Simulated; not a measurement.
**Ag structure problem**

Ag: cubic, a = 6.0402 Å, b = 6.0402 Å, c = 6.0402 Å, α = 90.00°, β = 90.00°, γ = 90.00°.

**Question.** Give the spacings of the planes (103) and (211) and the angle between them.

**Answer.** d(103) = 1.910 Å, d(211) = 2.466 Å, angle between normals 49.8°; both lie in the zone [-3 5 1].

**Question.** Compute d for (3 3 -2) and (121) and their interplanar angle.

**Answer.** d(3 3 -2) = 1.288 Å, d(121) = 2.466 Å, angle between normals 52.5°; both lie in the zone [7 -5 3].

**Question.** Give the spacings of the planes (0 -1 2) and (-1 2 3) and the angle between them.

**Answer.** d(0 -1 2) = 2.701 Å, d(-1 2 3) = 1.614 Å, angle between normals 61.4°; both lie in the zone [-7 -2 -1].

Relaxed structure: PBEsol, not spin-polarised, no dispersion term. The cell is a decorated prototype, which may or may not be a known phase. (spglib and pymatgen; tolerance 0.01 Å.)
